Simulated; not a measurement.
In PBE (plane waves, PAW), ZrRh in the CsCl type structure (Pm-3m) relaxes to a = 3.294 Å. Against the elements it lies at -0.76 eV/atom, with no fitted shifts.

Electronic character: metallic (no gap).

An equation-of-state fit gives a bulk modulus of 165 GPa.

The workflow started from an entry of the Crystallography Open Database (COD), which files this formula under 2 space groups. Its standing as an ambient phase is unchecked. Symmetry was held in the PBE relaxation; whether a distortion lowers the energy is not shown. The run is not spin-polarised. The references are the lowest solids computed at this level, not always the standard phases. Spin–orbit coupling is left out wherever it is not named.

Potentials: the later of the program's two PAW sets.
